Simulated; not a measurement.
# Molecular dynamics of CmSi2 (ThSi2-type structure)

The computed numbers are results of PBE, scalar-relativistic (collinear spin) in a plane-wave PAW code at 420 eV, Γ-centred 4×4×4 mesh, 0.05 eV Gaussian smearing; PAW files: the program's generated set soft_2.

The start was a prototype's sites filled with these elements; the Crystallography Open Database holds the compound in this structure.

A 2×1×2 supercell of the relaxed crystal (24 atoms) starts from its ideal positions with Maxwell–Boltzmann velocities for 300 K; NVT with a Langevin thermostat, time step 3.0 fs.

```yaml
crystal:
  lattice:
    - [-4.0676043244, 4.0676043244, 13.9859884156]
    - [2.0338021622, -2.0338021622, 6.9929942078]
    - [4.0676043244, 4.0676043244, -13.9859884156]
  atoms:
    - { symbol: Cm, position: [0.0, 0.0, 0.0], spin: 7.12 }
    - { symbol: Cm, position: [0.375, 0.25, 0.25], spin: 7.12 }
    - { symbol: Si, position: [0.2082655727, 0.4165311454, 0.0] }
    - { symbol: Si, position: [0.0832655727, 0.6665311454, 0.25] }
    - { symbol: Si, position: [0.1667344273, 0.8334688546, 0.25] }
    - { symbol: Si, position: [0.2917344273, 0.5834688546, 0.0] }
    - { symbol: Cm, position: [0.0, 0.0, 0.5], spin: 7.12 }
    - { symbol: Cm, position: [0.375, 0.25, 0.75], spin: 7.12 }
    - { symbol: Si, position: [0.2082655727, 0.4165311454, 0.5] }
    - { symbol: Si, position: [0.0832655727, 0.6665311454, 0.75] }
    - { symbol: Si, position: [0.1667344273, 0.8334688546, 0.75] }
    - { symbol: Si, position: [0.2917344273, 0.5834688546, 0.5] }
    - { symbol: Cm, position: [0.5, 0.0, 0.0], spin: 7.12 }
    - { symbol: Cm, position: [0.875, 0.25, 0.25], spin: 7.12 }
    - { symbol: Si, position: [0.7082655727, 0.4165311454, 0.0] }
    - { symbol: Si, position: [0.5832655727, 0.6665311454, 0.25] }
    - { symbol: Si, position: [0.6667344273, 0.8334688546, 0.25] }
    - { symbol: Si, position: [0.7917344273, 0.5834688546, 0.0] }
    - { symbol: Cm, position: [0.5, 0.0, 0.5], spin: 7.12 }
    - { symbol: Cm, position: [0.875, 0.25, 0.75], spin: 7.12 }
    - { symbol: Si, position: [0.7082655727, 0.4165311454, 0.5] }
    - { symbol: Si, position: [0.5832655727, 0.6665311454, 0.75] }
    - { symbol: Si, position: [0.6667344273, 0.8334688546, 0.75] }
    - { symbol: Si, position: [0.7917344273, 0.5834688546, 0.5] }
basis:
  ecutwfc: 420
  ecutrho_ratio: 4
kpoints:
  mp_grid: { grid: [4, 4, 4] }
hamiltonian:
  xc: pbe
scf:
  occupations: { method: gaussian, width: 0.05 }
  lower_state_search: "off"
output:
  forces: true
  stress: true
  eigenvalues: true
  populations: true
magnetization:
  spin_polarized: true
md:
  timestep: 3.0
  n_steps: 20
  ensemble: nvt_langevin
  temperature: 300
  initial_velocities: maxwell_boltzmann
  seed: 816688
  masses: [{ species: Cm, mass: 247.0 }]
```

Launched as:
```sh
dft run input.yaml --threads 8 --pin off --max-ram 12288MiB --backend cpu --events-out ev --progress --plain --runs-dir out
```

**Question.** How do temperature, potential energy and pressure develop over the first steps?

**Answer.** Kinetic energy flows into the lattice: the temperature goes from 288 K to a minimum of 163 K at 24 fs and stands at 170 K after 27 fs, with the potential energy 24 meV/atom over the start. Starting from the bottom of their wells, the modes swing together and trade kinetic for potential energy, and the thermostat adds or takes energy besides: kinetic plus potential energy has changed by 9 meV/atom at the last step. On so few atoms its random kicks make the temperature jump from step to step. The run is far too short for thermal averages. The temperature counts 3N degrees of freedom, and the pressure holds the kinetic part.

```csv
t (fs),T (K),E_pot − E_pot(0) (meV/atom),P (GPa),rms shift (Å)
0.0,288,0.0,0.23,0.000
3.0,273,0.7,0.23,0.013
6.0,269,2.7,0.27,0.026
9.0,246,5.5,0.32,0.038
12.0,218,8.9,0.37,0.049
15.0,202,12.3,0.43,0.059
18.0,196,15.8,0.50,0.069
21.0,185,19.0,0.55,0.078
24.0,163,21.7,0.58,0.086
27.0,170,23.9,0.62,0.094
```

Positions (Å) and forces (eV/Å) at t = 15.0 fs:

```xyz
24
Lattice="-4.068 4.068 13.986 2.034 -2.034 6.993 4.068 4.068 -13.986" Properties=species:S:1:pos:R:3:forces:R:3 pbc="T T T"
Cm    0.003    0.003    0.011    0.059   -0.065    0.052
Cm    0.010    2.049    3.481   -0.092   -0.028    0.155
Si   -0.007   -0.014    5.890    0.253    0.067   -0.854
Si    2.071    0.063    2.336   -0.177   -0.444   -0.316
Si    2.105   -0.082    4.660   -0.446    0.330    0.354
Si   -0.022    0.014    8.172    0.052   -0.343    0.271
Cm    2.023    2.034   -6.985    0.190    0.125   -0.053
Cm    2.016    4.042   -3.496    0.088    0.276    0.053
Si    2.114    2.032   -1.136   -0.493   -0.042   -0.472
Si    4.086    2.010   -4.662   -0.050    0.237   -0.138
Si    4.072    2.117   -2.354    0.370   -0.254    0.199
Si    1.994    2.094    1.134    0.065   -0.216    0.538
Cm   -2.032    2.032    6.998    0.055    0.165   -0.137
Cm   -2.038    4.056   10.475    0.099    0.156    0.085
Si   -2.031    2.073   12.807   -0.327   -0.184   -0.352
Si   -0.041    2.024    9.305    0.167   -0.232    0.293
Si   -0.035    2.089   11.620    0.373   -0.205    0.237
Si   -1.937    2.025   15.089   -0.426    0.183    0.820
Cm   -0.016    4.087   -0.013    0.103   -0.054    0.030
Cm    0.017    6.112    3.495   -0.023    0.077   -0.068
Si   -0.008    4.110    5.816   -0.366   -0.148    0.384
Si    2.052    4.076    2.379   -0.054    0.223   -0.710
Si    1.986    4.076    4.652    0.475   -0.071    0.476
Si   -0.016    4.027    8.227    0.105    0.447   -0.845
```

The run was cut off at its time limit; the steps shown are complete.

It ran for 19 min on 8 threads of Arm Neoverse V2, with other jobs on the host, peak memory 5.3 GiB.

These numbers lack spin–orbit coupling. The k-mesh is coarse, so small energy differences aren't converged.
